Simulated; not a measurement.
## Al3RuN: a first pass over candidate cells

The calculation used an electronic-structure code, DFT PBE, scalar-relativistic, plane waves, PAW. Each cell gets a short relaxation within its symmetry: 420 eV, a coarse mesh through Γ, smearing of 0.2 eV, at most 16 steps to 0.08 eV/Å and 0.8 GPa. Magnetic atoms start with parallel moments. Energies are free energies per atom, good to about 0.1 eV/atom between metallic cells, end volumes are rough, and groups of ends are read at 0.1 Å.

The candidates are structure types from databases with the species swapped, cells proposed by chemical analogy and random cells on Wyckoff sites, with guessed sizes. Not shown: 7 further candidates, unfinished, in doubt or set aside.

```csv
#,made from,sites,V start (Å³/atom)
1,random sites (P-62m),Al 3f; Ru 1a; N 1b,14.9
2,random sites (Immm),"Al 4j, 2a; Ru 2c; N 2d",15.7
3,Y3GaC cell (Pm-3m),Al 3c; Ru 1a; N 1b,15.7
4,random sites (Amm2),"Al 2a, 4e; Ru 2a; N 2a",15.7
5,random sites (Cmcm),"Al 4c, 8d; Ru 4c; N 4b",15.1
6,proposed by analogy (P3m1),"Al 1c, 1b, 1c; Ru 1a; N 1b",13.4
7,proposed by analogy (Pm-3m),Al 3c; Ru 1a; N 1b,13.4
8,proposed by analogy (I4/mcm),"Al 4a, 8h; Ru 4b; N 4c",13.4
9,proposed by analogy (P4/mmm),"Al 2h, 1a; Ru 1b; N 1c",13.4
10,Li3BrO cell (Pm-3m),Al 3d; Ru 1b; N 1a,12.2
11,KTlCl3 cell (Fm-3m),"Al 24e; Ru 8c; N 4b, 4a",16.1
12,RbNO3 cell (Pmmn),"Al 4e, 2a; Ru 2b; N 2a",13.2
13,proposed by analogy (Cmcm),"Al 4c, 8f; Ru 4c; N 4a",13.4
14,H3ClO cell (R3m),Al 9b; Ru 3a; N 3a,13.5
15,Cr3GeN cell (P-42_1m),"Al 4e, 2a; Ru 2c; N 2b",12.7
16,random sites (P-1),"Al 1b, 1h, 1e; Ru 1d; N 1c",17.2
17,random sites (Cmmm),"Al 4i, 2d; Ru 2a; N 2c",17.0
18,random sites (P4mm),"Al 1a, 2c; Ru 1b; N 1a",15.6
```

Problem. Which candidates end lowest after the short relaxation, and how do the others rank?

Solution. The lowest end has space group P4/mmm (No. 123) and 12.1 Å³/atom; only candidate 9 reaches it. The lowest start before relaxing, candidate 9, is that one.

```
 #  E start (eV/atom)  E end (eV/atom)  end group  V end (Å³/atom)       finished  same end as
 9               0.18             0.00     P4/mmm             12.1            yes            -
13               0.33             0.18       Cmcm             12.5            yes            -
18               3.08             0.26       P4mm             14.0            yes            -
 6               0.39             0.29       P3m1             13.6            yes            -
15               0.42             0.36    P-42_1m             12.7            yes            -
 8               0.43             0.36     I4/mcm             12.6            yes            -
 7               0.43             0.39      Pm-3m             12.3            yes            -
 3               0.71             0.39      Pm-3m             12.3            yes            7
10               0.39             0.39      Pm-3m             12.3            yes            7
11               0.85             0.41      Pm-3m             12.4            yes            7
12               7.44             0.43       Pmmn             13.8            yes            -
 2               1.00             0.56       Immm             13.1            yes            -
14              16.73             0.57        R3m             13.7  stopped early            -
 4               6.56             0.62       Amm2             12.1  stopped early            -
 5               1.30             0.76       Cmmm             13.5  stopped early            -
16               2.07             0.90       C2/m             15.4  stopped early            -
17               1.27             0.93       Cmmm             15.8            yes            -
 1               3.03             0.96     P6/mmm             18.0            yes            -
```

Energies count from the lowest end; groups are read at 0.1 Å. Cells stopped early, at the step cap or the time limit, are upper bounds. Ends are matched loosely, so a merged end can be a slightly distorted copy, and ends listed apart can be strained forms of one structure.

The starting moments died out in the four lowest ends; another start or a finer mesh might hold them. The runs shown took about 23 CPU minutes on AMD EPYC 7R43 64-Core Processor (Zen 3), a shared host. Some candidate types were left out of the draw beforehand, so a known form may be missing.
